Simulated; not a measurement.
According to the unnamed program at the PBEsol level (PAW), Bi in the diamond structure (Fd-3m) relaxes to a = 7.166 Å. Bi has 4 nearest neighbours from 3.10 Å (tetrahedral).

Electronic character: metallic (no gap). Gap from PBEsol with spin–orbit coupling: none (metallic).

An equation-of-state fit gives a bulk modulus of 32.5 GPa. The relaxed-ion elastic constants in GPa are C11 = 32.6, C12 = 32.4, C44 = -13.1. The highest mode at Γ lies at 105 cm^-1.

The start of the workflow was typed in or built on a structure type; neither database checked (COD, Materials Project) lists it. It is not the phase usual at ambient conditions (space group No. 166). The cell was relaxed with PBEsol under the symmetry of its start. At this level the phase is mechanically unstable. As this level gives no gap, shear constants depend on the k-mesh and smearing (Fermi–Dirac, 0.1 eV here). As this level gives no gap, phonon frequencies hold no LO–TO term and depend on the k-mesh and smearing (Fermi–Dirac, 0.1 eV here). Spin–orbit coupling is left out wherever it is not named.

Potentials: the earlier of the program's two PAW sets. The files were generated under PBE; for other functionals the program regenerates the frozen cores, and for LDA and PBEsol the local potential too.
